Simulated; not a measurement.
Consider the following.

MgTe:
```xyz
2
Lattice="0.0000 3.2545 3.2545 3.2545 0.0000 3.2545 3.2545 3.2545 0.0000" Properties=species:S:1:pos:R:3 pbc="T T T"
Te     4.8818     4.8818     4.8818
Mg     0.0000     0.0000     0.0000
```

This is the PBE-relaxed structure.

Q: All from the unnamed program at the PBE level (PAW), unless another level is named. Estimate the hole effective mass, band 1 of 3 at the edge.

A: 0.92 along [100], 8.1 along [110], 2.2 along [111] (mₑ).

Q: And the electron effective mass with spin–orbit coupling?

A: 0.17 mₑ (isotropic).

Q: Predict the formation energy from the elements (no fitted shifts).

A: -0.88 eV/atom.

Space group F-43m (zinc blende). The PBE relaxation kept the symmetry of its start; phonons on a q-mesh show no instability. The references are the lowest solids computed at this level, not always the standard phases. Spin–orbit coupling is left out wherever it is not named.

Potentials: the later of the program's two PAW sets.

Edges and masses are those of Kohn–Sham bands, whose gap is no quasiparticle gap.
